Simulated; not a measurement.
CsI built on the wurtzite prototype (no longer in that coordination), relaxed with r2SCAN, was run in a plane-wave code under altered settings. All numbers are computed, without spin polarisation but where a row says otherwise.

```
CELL_PARAMETERS angstrom
6.63377 0.00000 0.00000
-3.31688 5.74501 0.00000
0.00000 0.00000 7.72791
ATOMIC_POSITIONS crystal
Cs 0.33333 0.66667 0.93751
Cs 0.66667 0.33333 0.43751
I 0.33333 0.66667 0.43749
I 0.66667 0.33333 0.93749
```

The base run's other keys:
```yaml
kpoints:
  mp_grid: { grid: [6, 6, 2] }
hamiltonian:
  xc: r2scan
scf:
  occupations: { method: fixed }
  n_extra_bands: 5
```

It takes 6 iterations with 7433 plane waves at 500 eV and 14 k points, and leaves a mean stress of +0.04 GPa. The gap over this mesh is 4.311 eV.

Outcomes, with energy and stress as changes against the base:
```
                                    setting            outcome  ΔF (meV/atom)  Δ mean stress (GPa)  gap on the mesh (eV)  iterations
              scf.occupations: gaussian 0.5          converged            0.0                 0.00                 4.311           6
                           basis.xc_grid: 3          converged            0.0                 0.00                 4.311           6
                  scf.occupations: cold 0.2          converged            0.0                 0.00                 4.311           6
                         basis.ecutwfc: 300  converged, warned            +51                +0.01                 4.306           6
            kpoints.mp_grid.grid: [3, 3, 3]          converged           -2.7                -0.03                 4.313           6
              scf.occupations: gaussian 1.5          converged           -5.1                +0.02                 4.289           7
                 hamiltonian.dispersion: d2            refused              –                    –                     –           –
                           basis.xc_grid: 1          converged            0.0                 0.00                 4.311           6
      scf.convergence.dr2_threshold: 0.0001  converged, warned            0.0                  0.0                 4.311           6
                        scf.mixing.ndim: 30          converged            0.0                 0.00                 4.311           6
hamiltonian.xc: pbesol (cutoff then 420 eV)          converged              –                -0.39                 3.762           7
                       hamiltonian.xc: hse6            refused              –                    –                     –           –
```
A dash marks a value that wasn't obtained or can't be compared. Stress is positive in compression.

- basis.ecutwfc: 300. 3477 plane waves in place of 7433. The free energy moves by +51 meV an atom, the mean stress by +0.01 GPa and the gap on the mesh by -0.005 eV (to 4.306). The basis is too small: these are errors of the cutoff. Warned: cutoff below recommended.
- kpoints.mp_grid.grid: [3, 3, 3]. The free energy moves by -2.7 meV an atom, the mean stress by -0.03 GPa and the gap on the mesh by +0.002 eV (to 4.313). 
- scf.occupations: gaussian 1.5. The free energy moves by -5.1 meV an atom, the mean stress by +0.02 GPa and the gap on the mesh by -0.022 eV (to 4.289). The term −TS is -46 meV an atom. A width of 1.5 eV moves electrons across a gap of 4.31 eV: this is no longer the ground state.
- hamiltonian.dispersion: d2. It is rejected at once. Error: YAML parse error: line 15 column 15: hamiltonian.dispersion: `d2` is not `none`, `rvv10`, `d3bj`, `d3bjatm`, `d4` or a map `{method: …, s8: …, a1: …, a2_bohr: …}` (numbers without units, a2 in bohr) or `{method: …, functional: …}`
- scf.convergence.dr2_threshold: 0.0001. It converges in 6 iterations, as the base does. Even so loose a threshold leaves the results unchanged here, which can't be counted on. Warned: force scf threshold loose, stress scf threshold loose.
- hamiltonian.xc: pbesol. The cutoff follows the functional, from 500 to 420 eV. The mean stress moves by -0.39 GPa and the gap on the mesh by -0.549 eV (to 3.762). It's another functional on the same cell, so totals aren't comparable.
- hamiltonian.xc: hse6. The input is refused before any iteration. Error: YAML parse error: line 14 column 7: hamiltonian.xc: unknown variant `hse6`, expected one of […]

Within 1 meV an atom, 0.1 GPa and 0.005 eV of the base stay: scf.occupations: gaussian 0.5; basis.xc_grid: 3; scf.occupations: cold 0.2; basis.xc_grid: 1; scf.convergence.dr2_threshold: 0.0001; scf.mixing.ndim: 30.

Spin-orbit coupling is left out, which matters wherever the heavy atoms make up the band edges.

Cost: 11 of the runs behind this (inputs of 4 atoms) needed 2.6 to 8 s of wall time each (median 6 s), on 4 threads (processor not recorded). Among them: r2SCAN single point, 8 s. Launch command: `dft run input.yaml --threads 4 --pin off --max-ram 3686MiB --backend cpu --events-out ev --progress --plain --runs-dir out`. The program was a development build.
